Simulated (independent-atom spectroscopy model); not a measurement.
## X-ray reflectivity of La / MoS₂ / ZnSe / TiSi₂ / SiC

Model calculation of the specular X-ray reflectivity by Parratt recursion with Névot-Croce roughness and Henke factors; no beam divergence or background; θ is the grazing angle of incidence, not 2θ. Photon energy 6930.3 eV; layers from the top.

| layer | density (g/cm³) | thickness (nm) | roughness of its top (nm) |
| --- | --- | --- | --- |
| La | 5.5 | 4.66 | 0.73 |
| MoS₂ | 5.02 | 13.2 | 0.98 |
| ZnSe | 5.04 | 2.38 | 0.3 |
| TiSi₂ | 3.58 | 2.45 | 0.16 |
| SiC | 3.21 | substrate | 0.43 |

(θ (°), log₁₀ R): (0.100, -0.05), (0.150, -0.08), (0.200, -0.12), (0.250, -0.16), (0.300, -0.24), (0.350, -0.43), (0.400, -1.00), (0.450, -1.87), (0.500, -1.65), (0.550, -1.92), (0.600, -2.40), (0.650, -2.36), (0.700, -2.31), (0.750, -2.49), (0.800, -2.77), (0.850, -2.86), (0.900, -2.85), (0.950, -2.97), (1.000, -3.21), (1.050, -3.43), (1.100, -3.47), (1.150, -3.50), (1.200, -3.68), (1.250, -4.01), (1.300, -4.26), (1.350, -4.16), (1.400, -4.10), (1.450, -4.26), (1.500, -4.71), (1.550, -5.13), (1.600, -4.66), (1.650, -4.46), (1.700, -4.58), (1.750, -5.11), (1.800, -6.33), (1.850, -5.06), (1.900, -4.76), (1.950, -4.85), (2.000, -5.33), (2.050, -6.71)

The reflectivity stays below one half from 0.35° on. Away from its ends the grid shows 5 minima deeper than 0.02 in log₁₀ R, and log₁₀ R is -6.7 at 2.05°.
